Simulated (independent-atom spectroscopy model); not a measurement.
Line intensities are computed for a thin foil, without absorption or detector efficiency. Only a fixed set of main lines is modelled (Kα, Kβ; from Sc Lℓ, Lη, Lα, Lβ1-4,6,15, Lγ1-3; from Gd Mα and Mβ, which are rough), and Siegbahn partners within 80 eV are merged at their weighted mean. Lines under 0.5 % are left out. Conditions: 80 keV beam, spectrum up to 40 keV.

Q: Which composition gives this spectrum?

| energy (keV) | relative intensity |
| --- | --- |
| 0.183 | 17.7 |
| 0.556 | 9.9 |
| 0.568 | 2.9 |
| 0.637 | 74.4 |
| 0.648 | 23.0 |
| 0.720 | 4.5 |
| 5.895 | 100.0 |
| 6.490 | 13.4 |

In this model the signal per atom, relative to the largest, is 0.354 for the peak at 0.183, 1.00 for the peak at 5.895.

A. MnB
B. Mn₃B₄
C. Mn₂B
D. MnB₂

A: C. Assignments: 0.183 B Kα1,2, 0.556 Mn Lℓ, 0.568 Mn Lη, 0.637 Mn Lα1,2, 0.648 Mn Lβ1, 0.720 Mn Lβ3,4, 5.895 Mn Kα1,2, 6.490 Mn Kβ1,3. Intensity over signal per atom gives B 17.7/0.354 ≈ 50, Mn 100.0/1.00 ≈ 100, in the ratio 1 : 2.
